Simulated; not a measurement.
Consider the following.

ZrO₂:
```
CELL_PARAMETERS angstrom
      5.28672     0.00000     0.00000
      0.00000     5.07216     0.00000
      0.00000     0.00000     5.09777
ATOMIC_POSITIONS crystal
  Zr 0.03050 0.73358 0.74881
  Zr 0.96950 0.26642 0.24881
  Zr 0.46950 0.73358 0.24881
  Zr 0.53050 0.26642 0.74881
  O  0.22921 0.46375 0.50010
  O  0.77079 0.53625 0.00010
  O  0.27079 0.46375 0.00010
  O  0.72921 0.53625 0.50010
  O  0.36589 0.93233 0.60710
  O  0.63411 0.06767 0.10710
  O  0.13411 0.93233 0.10710
  O  0.86589 0.06767 0.60710
```

This is the r²SCAN-relaxed structure. Tensor components refer to the Cartesian frame of this cell.

Question: All from the unnamed program at the r²SCAN level (PAW), unless another level is named. Estimate the Hill bulk and shear moduli.

Answer: 205 and 107 GPa.

Question: Give the piezoelectric stress constants (proper, relaxed ions, C/m²).

Answer: e15 = 0.30, e24 = -0.75, e31 = 1.99, e32 = 1.94, e33 = 1.49.

Question: And the elastic constants (relaxed ions, GPa)?

Answer: C11 = 354, C22 = 387, C33 = 380, C12 = 135, C13 = 102, C23 = 126, C44 = 85.9, C55 = 83.7, C66 = 121.

Space group Pca2_1. The r²SCAN relaxation kept the symmetry of its start. No spin polarisation was allowed. Signs of piezoelectric constants follow the polarity of the cell as given.

Potentials: the earlier of the program's two PAW sets. The files were generated under PBE; for other functionals the program regenerates the frozen cores, and for LDA and PBEsol the local potential too.
